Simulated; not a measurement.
Starting cell, Mg₂Ge (anti-fluorite):

```xyz
3
Lattice="0.0000 3.2106 3.2106 3.2106 0.0000 3.2106 3.2106 3.2106 0.0000" Properties=species:S:1:pos:R:3 pbc="T T T"
Ge     0.0000     0.0000     0.0000
Mg     1.6053     1.6053     1.6053
Mg     4.8159     4.8159     4.8159
```

Two-dimensional scan of atom 3 (Mg, nearest neighbour Ge at 2.780 Å; its periodic images, 4.5 Å or more away, move with it): u runs along (1.000, 0.000, 0.000), v along (0.000, 0.000, 1.000) (Cartesian). Cell and other atoms are fixed.

Calculation: PBE (plane waves to 420 eV, PAW, scalar-relativistic). k mesh 7×7×7 (Γ-centred), Fermi-Dirac smearing 0.05 eV. Points where atoms come too close for the PAW data are left out (x in tables, blank in figures). As the smearing reaches across the gap at some points, energies and forces of such displacements shift with the k mesh and the smearing. Fu and Fv are the components of the force on the atom. Mg2Ge was relaxed with its symmetry unable to fall.

| Fu (eV/Å) | u = -0.920 | u = -0.613 | u = -0.307 | u = 0.000 | u = 0.307 | u = 0.613 | u = 0.920 |
|---|---|---|---|---|---|---|---|
| v = -0.920 | x | [?] | 1.90 | 0.00 | -1.90 | [?] | x |
| v = -0.613 | 5.31 | 3.35 | 1.59 | 0.00 | -1.59 | -3.35 | -5.31 |
| v = -0.307 | [?] | 2.87 | 1.32 | 0.00 | -1.32 | -2.87 | [?] |
| v = 0.000 | 4.82 | [?] | 1.23 | 0.00 | -1.23 | [?] | -4.82 |
| v = 0.307 | [?] | 2.87 | 1.32 | 0.00 | -1.32 | -2.87 | [?] |
| v = 0.613 | 5.31 | 3.35 | 1.59 | 0.00 | -1.59 | -3.35 | -5.31 |
| v = 0.920 | x | [?] | 1.90 | 0.00 | -1.90 | [?] | x |

**Question.** Fill in the missing entries.

**Answer.** 
- v = -0.920, u = -0.613: 3.94
- v = -0.920, u = 0.613: -3.94
- v = -0.307, u = -0.920: 4.94
- v = -0.307, u = 0.920: -4.94
- v = 0.000, u = -0.613: 2.71
- v = 0.000, u = 0.613: -2.71
- v = 0.307, u = -0.920: 4.94
- v = 0.307, u = 0.920: -4.94
- v = 0.920, u = -0.613: 3.94
- v = 0.920, u = 0.613: -3.94

(For displaced atoms, the force is minus the slope of the energy, and its curvature is a force constant, which sets phonon frequencies.)
